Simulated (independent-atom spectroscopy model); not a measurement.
## Angle-resolved photoemission from 4.4 nm NiO on MgO

Simulated: angle-resolved photoelectron peak ratio of a uniform film on a substrate, with effective attenuation lengths from TPP-2M inelastic mean free paths (nominal band gaps) corrected for elastic scattering by the single-scattering albedo, Dirac-Hartree-Slater cross sections, magic-angle geometry in the dipole approximation. Angles are from the surface normal. Film NiO (6.52 g/cm³) on MgO (3.58 g/cm³), photon energy 9251.7 eV, peaks Ni 1s (film) and Mg 1s (substrate).

Attenuation lengths: 1.40 nm for the film peak in the film, 9.40 nm for the substrate peak in the film and 12.8 nm in the substrate.

The ratio is R = R∞·[1 − exp(−d/(L_f cos θ))]/exp(−d/(L_s cos θ)), with L_f and L_s the first two lengths and R∞ = 2.407 the ratio of the bulk signals, which holds the third.

```csv
emission angle (°),film/substrate ratio
0,3.68
10,3.71
20,3.82
30,4.02
40,4.36
45,4.61
50,4.95
55,5.42
```
